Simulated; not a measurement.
The cell whose phonons are given is a generated cell of Cd: the first start was made by placing the elements on the sites of a structure type, and the end was not matched to a known phase here, so it may be hypothetical. Known forms of Cd include space group No. 194.

Phonons of a relaxed structure of Cd by density-functional perturbation theory (low response-accuracy setting, no LO–TO term) at Γ and zone-boundary points with q components 0 or ½ of the primitive reciprocal vectors. All values below come from r2SCAN (plane waves to 500 eV, PAW, scalar-relativistic). Γ-centred k-mesh 18×18×18, Fermi–Dirac smearing 0.05 eV. The values are rounded to 5 cm⁻¹; in metals and narrow-gap cells they move by 10 % and more with mesh and smearing.

```yaml
crystal:
  lattice:
    - [2.39081, 1.38033, 1.13031]
    - [-2.39081, 1.38033, 1.13031]
    - [0.00000, -2.76067, 1.13031]
  atoms:
    - { symbol: Cd, position: [0.00000, 0.00000, 0.00000] }
```

Space group R-3m (No. 166).

| q | wavenumbers (cm⁻¹; i marks imaginary) |
|---|---|
| Γ | 0 (×3) |
| L (½, 0, 0) | 35i, 30, 125 |
| F (½, ½, 0) | 50i, 80, 140 |
| T (½, ½, ½) | 60, 120 (×2) |

What do these wavenumbers say about the structure?

It is dynamically unstable: imaginary modes at L (½, 0, 0) (35i cm⁻¹), F (½, ½, 0) (50i cm⁻¹).

The atoms are displaced along the most unstable mode at F (½, ½, 0) (largest move 0.15 Å) and cell and atoms are relaxed. What results?

The pattern moves Cd by 1.00 (largest amplitude of each element, relative to the largest of all) and lowers the symmetry to P2₁/m (No. 11) in a cell of 2 atoms. On relaxation it does not go back: it reaches Fmmm (No. 69) at a tolerance of 0.01 Å, I4/mmm (No. 139) at 0.1 Å, 0.07 eV/atom below the parent; volume -0.5 %.

```cif
data_Cd4
_chemical_formula_sum 'Cd4'
_space_group_name_H-M_alt 'Fmmm'
_space_group_IT_number 69
_space_group_name_Hall '-F 2 2'
_cell_length_a 2.91331
_cell_length_b 5.49240
_cell_length_c 5.56862
_cell_angle_alpha 90.000
_cell_angle_beta 90.000
_cell_angle_gamma 90.000
loop_
_atom_site_label
_atom_site_type_symbol
_atom_site_symmetry_multiplicity
_atom_site_Wyckoff_symbol
_atom_site_fract_x
_atom_site_fract_y
_atom_site_fract_z
_atom_site_occupancy
Cd1 Cd 4 a 0.00000 0.00000 0.00000 1
```
(The calculation used a cell of 1 atom; values per cell refer to that cell.)

The atoms are displaced along the most unstable mode at L (½, 0, 0) (largest move 0.15 Å) and cell and atoms are relaxed. What results?

The pattern moves Cd by 1.00 (largest amplitude of each element, relative to the largest of all) and lowers the symmetry to C2/c (No. 15) in a cell of 2 atoms. On relaxation it does not go back: it reaches P6₃/mmc (No. 194), hcp (Mg type), 0.08 eV/atom below the parent; volume -1.5 %.

```cif
data_Cd2
_chemical_formula_sum 'Cd2'
_space_group_name_H-M_alt 'P63/mmc'
_space_group_IT_number 194
_space_group_name_Hall '-P 6c 2c'
_cell_length_a 2.96205
_cell_length_b 2.96205
_cell_length_c 5.80000
_cell_angle_alpha 90.000
_cell_angle_beta 90.000
_cell_angle_gamma 120.000
loop_
_atom_site_label
_atom_site_type_symbol
_atom_site_symmetry_multiplicity
_atom_site_Wyckoff_symbol
_atom_site_fract_x
_atom_site_fract_y
_atom_site_fract_z
_atom_site_occupancy
Cd1 Cd 2 d 0.66667 0.33333 0.25000 1
```

No spin polarisation in the result.
